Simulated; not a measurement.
MgO (space group P3m1)

```xyz
12
Lattice="3.2653 0.0000 0.0000 -1.6326 2.8278 0.0000 0.0000 0.0000 15.5094" Properties=species:S:1:pos:R:3 pbc="T T T"
Mg     0.0000     1.8852     5.4576
Mg     0.0000     1.8852     0.3212
Mg     1.6326     0.9426     2.8894
Mg     1.6326     0.9426     8.0353
Mg     1.6326     0.9426    13.2218
Mg     0.0000     0.0000    10.6441
O      0.0000     1.8852     2.3004
O      0.0000     1.8852     7.4374
O      1.6326     0.9426    15.2217
O      1.6326     0.9426     4.8686
O      1.6326     0.9426    10.0351
O      0.0000     0.0000    12.6239
```

E(V) scan at fixed shape, V₀ the volume above. The atoms relax within the cell's symmetry.

Computed with PBEsol (plane waves to 420 eV, PAW, scalar-relativistic). k mesh 9×9×2 (Γ-centred), Fermi-Dirac smearing 0.05 eV. E stands for the smeared free energy. Compression counts positive. With the shape held, the modulus is that of even scaling; a crystal free to change shape is softer. MgO was relaxed with its symmetry unable to fall. The relaxation of MgO began in Cm and ended in this group. This structure of MgO comes from the Materials Project and wasn't matched to a measured cell, so whether it has been observed is unchecked; the measured ambient cells at hand have space group No. 225. ΔE is measured from the relaxed starting cell.

```csv
V (Å³/atom),ΔE (meV/atom)
10.024,152.7
10.406,91.9
10.788,withheld
11.170,20.4
11.552,4.8
11.934,0.0
12.316,4.3
12.698,16.4
13.079,35.2
13.461,59.6
13.843,88.8
```

Task: Fit a third-order Birch-Murnaghan form (E₀, V₀, B₀, B₀′ free) to the given rows and predict ΔE at V = 10.788.

Result: Least squares on the 10 given rows: ΔE = E₀ + (9V₀B₀/16)·y²·[2 + (B₀′ − 4)y], y = (V₀/V)^(2/3) − 1, with V₀ = 11.934 Å³/atom, B₀ = 119.7 GPa (160.2 GPa = 1 eV/Å³; the term in eV is multiplied by 1000), B₀′ = 4.02, E₀ = -0.01 meV/atom; root-mean-square residual 0.04 meV/atom. At 10.788 the fit gives 48.6 meV/atom; the calculation gives 48.7 meV/atom, so the interpolation is off by -0.1 (-0.2 %). For the pressure the fit gives 14.8 GPa against the computed 14.8 GPa.

(A scan under strain: stresses follow from slopes of the energy per volume, elastic moduli from its curvatures.)
